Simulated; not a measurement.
**Is this GaSeS₂ stable against decomposition?**

These are results of DFT PBE, scalar-relativistic, plane waves, PAW, not measurements. All cells share a 420 eV cutoff and Γ-centred k meshes spaced at most about 0.3 Å⁻¹ (about 0.25 or finer for metals, 2π included). No spin polarisation.

The zero of energy is the elements' standard structures at the same level; no fitted shifts are applied.

Temperature and zero-point effects are left out. In GaSeS2 R-3m an odd number of electrons in the primitive cell allows no gap without spin; a larger cell or a magnetic state could open one. The reference forms of S and Se are held partly by dispersion forces, which this level lacks.

The competitors are the elements and 6 reference phases of this chemical system (from databases or known types: Ga2S3, Ga2Se3, Ga2SeS, Ga3Se, GaS, GaSe), relaxed at the same level; other known phases may be missing.

The candidate was reached from: RbCeS2 type (R-3m).

```yaml
crystal:
  lattice:
    - [1.80624, 1.04283, 6.65752]
    - [-1.80624, 1.04283, 6.65752]
    - [0.00000, -2.08567, 6.65752]
  atoms:
    - { symbol: Ga, position: [0.50000, 0.50000, 0.50000] }
    - { symbol: Se, position: [0.00000, 0.00000, 0.00000] }
    - { symbol: S, position: [0.23792, 0.23792, 0.23792] }
    - { symbol: S, position: [0.76208, 0.76208, 0.76208] }
```

The lowest competing mixture at this composition:

```tsv
phase	space group	source	share of atoms	ΔE_f (eV/atom)
Se	-	element	0.2500	0.000
S	-	element	0.1250	-0.0011
Ga2S3	Cc (No. 9)	COD	0.6250	-0.671
```

The lowest database cell of S (-0.0011) lies slightly below the reference, hence the non-zero entry.

Q: What are the hull's energy here, the candidate's formation energy and its margin?

A: The hull lies at -0.420 eV/atom, the weighted sum of the last column. The candidate has 0.078 eV/atom, which is 0.50 eV/atom above it. The candidate matches no cell in the subsets of the Crystallography Open Database and the Materials Project at hand. A phase this far over the hull is unlikely to be made.
